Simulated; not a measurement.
TlCl (CsCl type, Pm-3m), a = 3.6941 Å, b = 3.6941 Å, c = 3.6941 Å, α = 90.00°, β = 90.00°, γ = 90.00°.

Relaxed with LDA.

Q: Decompose the optical modes at the zone centre into irreducible representations, and say which are infrared and Raman allowed.

A: Point group m-3m: Γ_opt = T1u. Infrared: T1u. Raman: none.

Q: Assign frequencies (DFPT, plane-wave PAW LDA; without the LO–TO term).

A: T1u 64 cm⁻¹.

Symmetry was held in the LDA relaxation; phonons on a q-mesh show no instability. The volume moved by -15 % from the start of the relaxation. The volume fell by over 15 % from the filed cell, which may lack light atoms or belong to other conditions. Spin–orbit coupling is left out wherever it is not named.

Potentials: the later of the program's two PAW sets.
